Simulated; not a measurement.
Na2WO4 (spinel, Fd-3m) under volume change, the unnamed program at the LDA level (PAW), shape and atoms relaxed at each volume.

```tsv
V (Å³/atom)	E − E(relaxed) (meV/atom)	P (GPa)	gap on the k-mesh (eV)
11.578	?	?	?
11.960	11.1	4.98	5.33
12.341	2.6	2.24	5.22
12.723	0.0	-0.01	5.11
13.105	?	?	?
13.486	8.6	-3.36	4.90
13.868	18.1	-4.58	4.79
```

Task: Complete the blanks.

Result: 
- 11.578, E − E(relaxed) (meV/atom): 26.7
- 11.578, P (GPa): 8.31
- 11.578, gap on the k-mesh (eV): 5.36
- 13.105, E − E(relaxed) (meV/atom): 2.4
- 13.105, P (GPa): -1.85
- 13.105, gap on the k-mesh (eV): 5.00

Task: What does a third-order Birch–Murnaghan fit give for V₀, B₀ and B′?

Result: V₀ = 12.72 Å³/atom, B₀ = 67.7 GPa, B′ = 5.6.

Task: What does a straight-line fit of the gap against ln V over all seven volumes give, and what pressure response follows with B₀?

Result: dE_g/d ln V ≈ -3.3 eV, so dE_g/dP = −(dE_g/d ln V)/B₀ ≈ 49 meV/GPa (for the gap sampled on this mesh). This is an average over the whole range: the gap changes faster around equilibrium and flattens at the smallest volume.

The first step of the workflow began from a Materials Project structure, measured or hypothetical; the Crystallography Open Database files this formula in space group No. 227, but the cells were not matched. Whether it is the stable phase at ambient conditions was not checked. The cell was relaxed with LDA under the symmetry of its start; of distortions, only those at the zone centre were tested. The run is not spin-polarised. No Hubbard U is applied. Scalar-relativistic: spin–orbit coupling is off unless named, which matters more the heavier the elements.

Potentials: the later of the program's two PAW sets.
